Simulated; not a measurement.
Polymorphs of Li, each relaxed with PBE (plane waves, PAW):

A: bcc (W type) (Im-3m)
a = b = c = 3.4346 Å, α = β = γ = 90.00°

```json
[
 {"atom": "Li", "site": "2a", "symmetry": "m-3m", "x": "0.0000", "y": "0.0000", "z": "0.0000"}
]
```

B: fcc (Cu type) (Fm-3m)
a = 4.3223 Å, b = 4.3223 Å, c = 4.3223 Å, α = 90.00°, β = 90.00°, γ = 90.00°

```
atom  site  symmetry       x       y       z
----  ----  --------  ------  ------  ------
Li      4a      m-3m  0.0000  0.0000  0.0000
```

### Question
Rank these by energy per atom at 0 K (lowest first), as PBE gives it.

### Answer
B (+0 meV/atom), A (+5 meV/atom)

Not the usual ambient phase: B. All cells were relaxed under the symmetry of their starts (and spin orders); stability against distortions was not tested throughout.

Energies hold the estimated change up to a 700 eV cutoff; steps of a few meV lie near the error of the meshes.

Potentials: the earlier of the program's two PAW sets.
